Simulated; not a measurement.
An input:

Input:
```yaml
crystal:
  lattice:
    - [-2.6323892442, 4.7904136804, 4.4600246668]
    - [2.6323892442, -4.7904136804, 4.4600246668]
    - [2.6323892442, 4.7904136804, -4.4600246668]
  atoms:
    - { symbol: Si, position: [0.9292041083, 0.8446780644, 0.0845260439] }
    - { symbol: Si, position: [0.0707958917, 0.1553219356, 0.9154739561] }
    - { symbol: Si, position: [0.2601520205, 0.8446780644, 0.4154739561] }
    - { symbol: Si, position: [0.7398479795, 0.1553219356, 0.5845260439] }
    - { symbol: O, position: [0.1311105082, 0.8811105082, 0.25] }
    - { symbol: O, position: [0.8688894918, 0.1188894918, 0.75] }
    - { symbol: O, position: [0.79181945, 0.5, 0.79181945] }
    - { symbol: O, position: [0.20818055, 0.5, 0.20818055] }
    - { symbol: O, position: [0.20818055, 0.0, 0.70818055] }
    - { symbol: O, position: [0.79181945, 0.0, 0.29181945] }
    - { symbol: O, position: [0.0, 0.0, 0.0] }
    - { symbol: O, position: [0.5, 0.0, 0.5] }
kpoints:
  mp_grid: { grid: [6, 6, 6] }
  band_path:
    path:
      - [[0.0, 0.0, 0.0], [0.5, -0.5, 0.5], [0.3254908275, -0.3254908275, 0.6745091725]]  # Γ-X-F_0
      - [[-0.3254908275, 0.3254908275, 0.3254908275], [0.0, 0.0, 0.0], [0.4667047806, 0.4667047806, -0.4667047806]]  # Σ_0-Γ-Λ_0
      - [[0.5332952194, -0.4667047806, 0.4667047806], [0.5, -0.5, 0.5]]  # G_0-X
      - [[0.0, 0.0, 0.0], [0.0, 0.5, 0.0], [0.25, 0.25, 0.25], [0.5, 0.0, 0.0], [0.0, 0.0, 0.0], [0.0, 0.0, 0.5], [0.25, 0.25, 0.25]]  # Γ-R-W-S-Γ-T-W
      - [VBM, CBM]
    npoints: 10
basis: { xc_grid: 2 }
hamiltonian:
  xc: pbesol
  pseudopotentials: { paw: { folder: ./paw }, kind: paw }
scf:
  n_extra_bands: 24
  convergence: { dr2_threshold: 0.0000000001 }
  occupations: { method: fixed }
checkpoint: { write: static.run }
output:
  forces: true
  stress: true
  eigenvalues: true
  cutoff_correction: 700 eV
  dos:
    e_range: [-15.0, 12.0]
    de: 0.05
    nscf_kmesh: { grid: [9, 9, 9] }
    projected: { site_lists: { cell: [O, Si] } }
```

Question: How many symmetry operations and irreducible k-points will the run report?

Answer: 8 operations, 46 of 216 k-points.

Question: With a cutoff of 420 eV, how many plane waves at Γ?

Answer: 4383.

It took roughly 2.5 core-minutes on shared server cores.

Space group Imma. The first step of the workflow began from a Materials Project structure, measured or hypothetical; the Crystallography Open Database copy checked does not list it. It is not the phase usual at ambient conditions (space group No. 92, 152, 154). The cell was relaxed with PBEsol under the symmetry of its start. At this level the phase is mechanically unstable.

Potentials: the earlier of the program's two PAW sets. The files were generated under PBE; for other functionals the program regenerates the frozen cores, and for LDA and PBEsol the local potential too.

The program is a plane-wave DFT code.
